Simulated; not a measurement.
How the functional changes LaGa₃Cu (COD cell start)

The compound was started in one structure type and brought to zero pressure at each level (plane-wave PAW code unnamed, Gaussian smearing of 0.05 eV, scalar-relativistic unless SOC, spin–orbit coupling, is named).

The start was a measured cell (COD).

The cell at PBE (neighbours within 15 % of each site's shortest distance, so a longer bond may be listed from one end only): It takes space group I4mm (No. 107, tetragonal). Conventional cell: a = 4.319 Å, b = 4.319 Å, c = 10.477 Å, α = 90.00°, β = 90.00°, γ = 90.00°. La (site symmetry 4mm) has 12 Ga at 3.22 to 3.40 Å and 4 Cu at 3.36 Å as nearest neighbours. Around Ga (site symmetry 2mm) lie 2 Cu at 2.47 Å and 2 Ga at 2.70 Å. Ga (site symmetry 4mm) has 1 Cu at 2.42 Å and 4 Ga at 2.70 Å as nearest neighbours. Cu (site symmetry 4mm) is surrounded by 5 Ga at 2.42 to 2.47 Å.

| level | cutoff (eV) | k-mesh | final group | a (Å) | c (Å) | V (Å³/atom) | gap (eV) | B0 (GPa) | E_f (eV/atom) |
| --- | --- | --- | --- | --- | --- | --- | --- | --- | --- |
| PBE | 420 | 10×10×10 | I4mm | 4.319 | 10.477 | 19.54 | metal | 77 | -0.55 |
| r²SCAN | 500 | 10×10×10 | I4mm | 4.279 | 10.410 | 19.06 | metal | 86 | -0.61 |

Volumes against PBE: r²SCAN −2.5 %. The formation energy spans 0.06 eV/atom over the functionals (r²SCAN lowest, PBE highest); the spread holds the functional's effect on the elements as well as on the compound.

The heavy elements are treated without spin–orbit coupling. All functionals run on datasets generated with PBE. E_f is the formation energy from the elements run alike, at 0 K, without zero-point energy; it is good to about 0.01 eV/atom as a calculation.

All runs used the PAW datasets of the set soft_2.

Wall times with 5 atoms in the input, where recorded: PBE fixed-volume relaxation (7 runs), 41 to 46 s each; PBE single point, 76 s; r2SCAN fixed-volume relaxation (5 runs), 84 to 90 s each; r2SCAN single point, 2 min. They ran on 4 threads of Arm Neoverse V2. Launch command: `dft run input.yaml --threads 4 --pin off --max-ram 7168MiB --backend cpu --events-out ev --progress --plain --runs-dir out`. This isn't a like-for-like benchmark. The hosts were shared with other jobs. The program was a development build.
